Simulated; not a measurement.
# Data sheet: InP (DFT)

InP:
```xyz
4
Lattice="4.1488 0.0000 0.0000 -2.0744 3.5929 0.0000 0.0000 0.0000 6.8090" Properties=species:S:1:pos:R:3 pbc="T T T"
In     2.0744     1.1976     3.4059
In     0.0000     2.3953     0.0014
P      2.0744     1.1976     5.9565
P      0.0000     2.3953     2.5520
```

Space group P6_3mc (No. 186), wurtzite; conventional cell a = 4.1488 Å, b = 4.1488 Å, c = 6.8090 Å, α = 90.00°, β = 90.00°, γ = 120.00°.

Method: the unnamed program at the PBEsol level (PAW). Geometry: relaxed at this level of theory. Other levels are named where they apply.

### Cell and energy

```yaml
volume_per_atom: 25.37 Å³
density: 4.77 g/cm³
Formation energy from the elements (no fitted shifts): -0.21 eV/atom
```

### Electronic structure

```yaml
band_gap: 0.64 eV (direct)
valence_band_maximum: at Γ
conduction_band_minimum: at Γ
electron_effective_mass: 0.050, 0.055, 0.055 mₑ (principal values)
Electron effective mass with spin–orbit coupling: 0.050, 0.055, 0.055 mₑ (principal values)
Hole effective mass, band 1 of 2 at the edge: 0.053 along x, 1.0 along z (mₑ)
Hole effective mass, band 2 of 2 at the edge: 1.0 along x, 1.0 along z (mₑ)
Hole effective mass with spin–orbit coupling: 0.10, 0.10, 1.1 mₑ (principal values)
Gap with spin–orbit coupling: 0.61 eV
```

### Mechanics

```yaml
Bulk modulus (Birch–Murnaghan fit): 66.5 GPa
Pressure derivative B′: 4.6
Elastic constants (relaxed ions, GPa): C11 = 113, C12 = 48.9, C13 = 36.8, C33 = 130, C44 = 26.3
mechanical_stability: stable (all eigenvalues of C positive)
hill_bulk_and_shear_moduli: 66.7 and 31.8 GPa
Young's modulus: 82.2 GPa
Poisson's ratio: 0.29
debye_temperature_from_the_elastic_constants: 292 K
Piezoelectric stress constants (proper, relaxed ions, C/m²): e15 = e24 = -0.03, e31 = e32 = -0.08, e33 = 0.02
```

### Phonons

```yaml
Highest zone-centre frequency (without LO–TO term): 327 cm⁻¹
zone_centre_stability: no imaginary mode at Γ
```

The first step of the workflow began from a Materials Project structure, measured or hypothetical; the Crystallography Open Database copy checked does not list it. It is not the phase usual at ambient conditions (space group No. 216). Symmetry was held in the PBEsol relaxation. Signs of piezoelectric constants follow the polarity of the cell as given. The references are the lowest solids computed at this level, not always the standard phases. Spin–orbit coupling is left out wherever it is not named.

Potentials: the later of the program's two PAW sets.
